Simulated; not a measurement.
A starting guess for PbS:

```
CELL_PARAMETERS angstrom
      3.89096     0.00000     0.00000
     -1.94548     3.36967     0.00000
      0.00000     0.00000     3.79738
ATOMIC_POSITIONS crystal
  Pb 0.00000 0.00000 0.00000
  S  0.66667 0.33333 0.50000
```

**Question.** What pressure does the unnamed program at the r²SCAN level (PAW) find here?

**Answer.** 3.8 GPa.

**Question.** Cell and atoms are relaxed under the start's symmetry. What changes?

**Answer.** The volume grows by 7.4 % and the energy changes by -23 meV/atom; space group P-6m2. Structure at the end of this first relaxation, on a coarse k-mesh:
```
CELL_PARAMETERS angstrom
      4.03951     0.00000     0.00000
     -2.01976     3.49832     0.00000
      0.00000     0.00000     3.78464
ATOMIC_POSITIONS crystal
  Pb 0.00000 0.00000 0.00000
  S  0.66667 0.33333 0.50000
```

A made-up cell: these elements were put on the sites of a structure type; the Crystallography Open Database copy checked does not list it. It is not the phase usual at ambient conditions (space group No. 225). The cell was relaxed with r²SCAN under the symmetry of its start; whether a distortion lowers the energy is not shown. Scalar-relativistic: spin–orbit coupling is off unless named, which matters more the heavier the elements.

Potentials: the later of the program's two PAW sets.
